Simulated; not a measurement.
CrCl3:
```
CELL_PARAMETERS angstrom
      2.98861     5.17335     0.00000
     -2.98861     5.17335     0.00000
     -1.93452     0.00000     5.82058
ATOMIC_POSITIONS crystal
  Cr 0.83342 0.83342 0.00000
  Cr 0.16658 0.16658 0.00000
  Cl 0.42622 0.92793 0.77173
  Cl 0.57378 0.07207 0.22827
  Cl 0.92793 0.42622 0.22827
  Cl 0.07207 0.57378 0.77173
  Cl 0.78110 0.21890 0.76963
  Cl 0.21890 0.78110 0.23037
```
The run started spin-polarised and ended ferromagnetic.

Relaxed with r²SCAN+D4.

Q: Tabulate the valence density and the electron localisation function along the shortest Cr–Cr contact (3.45 Å), r²SCAN+D4 (plane waves, PAW).

A: 

```csv
distance from Cr (Å),density (e/Å³),ELF
0.34,12.44,0.88
0.52,6.02,0.77
0.69,2.23,0.54
0.86,0.69,0.25
1.03,0.30,0.10
1.21,0.20,0.09
1.38,0.17,0.10
1.55,0.16,0.10
1.72,0.15,0.10
1.90,0.16,0.10
2.07,0.17,0.10
2.24,0.20,0.09
2.41,0.30,0.10
2.59,0.69,0.25
2.76,2.23,0.54
2.93,6.02,0.77
3.10,12.44,0.88
```

The density is the valence pseudo-density with augmentation charge, so density and ELF within about 1 Å of a nucleus are not all-electron values.

Space group C2/m. The workflow started from a Materials Project entry (that database holds measured and hypothetical structures alike); the Crystallography Open Database copy checked does not list it. COD files the formula under space group No. 153, so this cell is another polymorph or a model. Its standing as an ambient phase is unchecked. The cell was relaxed with r²SCAN+D4 under the symmetry of its start; its stability against distortions is not shown here. Spin order of the final state: ferromagnetic, chosen from 2 collinear starts compared on coarse meshes (ties went to the first, and starts can fall back to one state), not a proven ground state. Other orbital occupations within this spin state were not tried. No Hubbard U is applied.

Potentials: the later of the program's two PAW sets.
